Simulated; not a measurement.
Al₂O₃:
```cif
data_Al8O12
_chemical_formula_sum 'Al8 O12'
_space_group_name_H-M_alt 'Cmc21'
_space_group_IT_number 36
_space_group_name_Hall 'C 2c -2'
_cell_length_a 9.66983
_cell_length_b 5.51050
_cell_length_c 4.92958
_cell_angle_alpha 90.000
_cell_angle_beta 90.000
_cell_angle_gamma 90.000
loop_
_atom_site_label
_atom_site_type_symbol
_atom_site_symmetry_multiplicity
_atom_site_Wyckoff_symbol
_atom_site_fract_x
_atom_site_fract_y
_atom_site_fract_z
_atom_site_occupancy
Al1 Al 8 b 0.16807 0.16066 0.43170 1
O1 O 4 a 0.00000 0.21902 0.48915 1
O2 O 8 b 0.22112 0.11983 0.08759 1
```
(The calculation used a cell of 10 atoms; values per cell refer to that cell.)

Relaxed at zero pressure with DFT-r²SCAN with PAW potentials.

The volume is raised by 6 % and shape and atoms relax at that volume. What pressure results, and how do the axes share the change?

-5.7 GPa; a 0.9 %, b 2.7 %, c 2.3 %; the energy rises by 14 meV/atom.

The gap sampled on the k-mesh is 4.97 eV before. And after?

4.60 eV.

Give the new structure.


Space group Cmc2₁ (No. 36); a = 9.758 Å, b = 5.657 Å, c = 5.044 Å, α = β = γ = 90.00°

| atom | site | symmetry | x | y | z |
|---|---|---|---|---|---|
| Al | 8b | 1 | 0.3295 | 0.3455 | 0.0663 |
| O | 4a | m.. | 0.0000 | 0.1968 | 0.5273 |
| O | 8b | 1 | 0.2727 | 0.3816 | 0.4062 |

The phase is kept; no other phase was compared at this pressure.

Space group Cmc2_1. The first step of the workflow began from a Materials Project structure, measured or hypothetical; the Crystallography Open Database copy checked does not list it. It is not the phase usual at ambient conditions (space group No. 167). The r²SCAN relaxation kept the symmetry of its start; its stability against distortions is not shown here.

Potentials: the later of the program's two PAW sets.
